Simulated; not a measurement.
The relaxed structure here is a generated cell of Zr: the first start was made by placing the elements on the sites of a structure type, and the end was not matched to a known phase here, so it may be hypothetical. Known forms of Zr include space group No. 194.

One stationary structure of Zr. Computed with r2SCAN (plane waves to 500 eV, PAW, scalar-relativistic).

```
CELL_PARAMETERS angstrom
      2.90528     0.00000     0.00000
      0.00000     2.90528     0.00000
      0.00000     0.00000     2.90528
ATOMIC_POSITIONS crystal
  Zr 0.00000 0.00000 0.00000
```

Find the space group and the Wyckoff positions (tolerance 0.01 Å).

Space group Pm-3m (No. 221); a = b = c = 2.905 Å, α = β = γ = 90.00°

```
atom  site  symmetry       x       y       z
----  ----  --------  ------  ------  ------
Zr      1a      m-3m  0.0000  0.0000  0.0000
```

This is the simple cubic type.

Give the shortest distances between elements (the closest pairs, up to four, under 3.6 Å).

Zr–Zr 2.91 Å.

Volume per atom: 24.52 Å³
Band gap: no gap (metallic)
Density of states at the Fermi level: about 1.4 states/eV/atom (0.05 eV Fermi–Dirac broadening, 16×16×16 k-mesh)

No spin polarisation in the result.

The run could not lose the symmetry of its start: the end is stationary, and may be a saddle point rather than a minimum.
